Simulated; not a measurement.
# Fields on a plane of hypothetical PbTe (zinc blende)

```yaml
crystal:
  lattice:
    - [0.00000, 3.66774, 3.66774]
    - [3.66774, 0.00000, 3.66774]
    - [3.66774, 3.66774, 0.00000]
  atoms:
    - { symbol: Te, position: [0.75000, 0.75000, 0.75000] }
    - { symbol: Pb, position: [0.00000, 0.00000, 0.00000] }
```

The slice is a {100} plane (indices of the conventional cell) through the point (0.750, 0.750, 0.750) (fractional), spanned by u = [100] and v = [0 1 -1] in vectors of this cell: u (5.19 Å) and v (5.19 Å, at 90° to u). It covers one period; positions are fractions (u, v).

Atoms on it: Te at (0.00, 0.00).

Level of theory: PBE (plane waves to 420 eV, PAW, scalar-relativistic). k mesh 8×8×8. These are valence fields of a PAW run, semicore shells included where kept as valence: close to a nucleus they are smooth pseudo fields. PbTe was placed on the zincblende prototype; in this space group it isn't among the measured cells at hand, so it is a hypothetical phase, unless it forms under other conditions; the measured ambient cells at hand have space group No. 225. PbTe was relaxed with its symmetry unable to fall. Spin-orbit coupling is left out, though Pb and Te are heavy.

```
|xxxx::**%%@@%%==::......::==%%@@%%**::xx|
|..::++##@@@@##==..........==##@@@@##++::|
|****##%%@@@@**--..      ..--**@@@@%%##**|
|%%%%@@@@@@%%++::..      ..::++%%@@@@@@%%|
|@@@@@@@@%%**==..          ..==**%%@@@@@@|
|%%%%##**++==::..          ..::==++**##%%|
|======--::....              ....::--====|
|::::......                      ......::|
|......                              ....|
|......                              ....|
|......                              ....|
|::::......                      ......::|
|======--::....              ....::--====|
|%%%%##**++==::..          ..::==++**##%%|
|@@@@@@@@%%**==..          ..==**%%@@@@@@|
|%%%%@@@@@@%%++::..      ..::++%%@@@@@@%%|
|****##%%@@@@**--..      ..--**@@@@%%##**|
|..::++##@@@@##==..........==##@@@@##++::|
|xxxx::**%%@@%%==::......::==%%@@%%**::xx|
|xxxx..**%%@@%%==::......::==%%@@%%**..xx|
```
Scale: ten equal steps from 0.00 (start of ' ') to 0.69 (end of '@'), in the order ' .:-=+*#%@'. Values: electron localisation function (ELF). The map has 20 points along u (two characters each, u = 0 at the left) and 20 along v (v = 0 in the bottom row). Points within 0.5 Å of a nucleus are blanked (x), as the pseudised field means little there.

```
|xxxxxxxx00337788888888888888773300xxxxxx|
|xxxxxxxx00558899998888889999885500xxxxxx|
|xxxxxx003377889999999999999988773300xxxx|
|0000003366889999999999999999998866330000|
|3333557788999999999999999999999988775533|
|7777888899999999999999999999999999888877|
|8888999999999999999999999999999999999988|
|8888999999999999999999999999999999999988|
|8888889999999999999999999999999999998888|
|8888889999999999999999999999999999998888|
|8888889999999999999999999999999999998888|
|8888999999999999999999999999999999999988|
|8888999999999999999999999999999999999988|
|7777888899999999999999999999999999888877|
|3333557788999999999999999999999988775533|
|0000003366889999999999999999998866330000|
|xxxxxx003377889999999999999988773300xxxx|
|xxxxxxxx00558899998888889999885500xxxxxx|
|xxxxxxxx00337788888888888888773300xxxxxx|
|xxxxxxxx00337788888888888888773300xxxxxx|
```
Scale: ten equal steps from -4.00 (start of '0') to 4.04 (end of '9'), in the order '0123456789'. Values: electrostatic potential energy of an electron, from the cell's mean, in eV. The map has 20 points along u (two characters each, u = 0 at the left) and 20 along v (v = 0 in the bottom row). Points within 1 Å of a nucleus are blanked (x), as the pseudised field means little there. Values under -4 eV are set to -4. The zero, the cell's mean, hangs on the PAW cores.
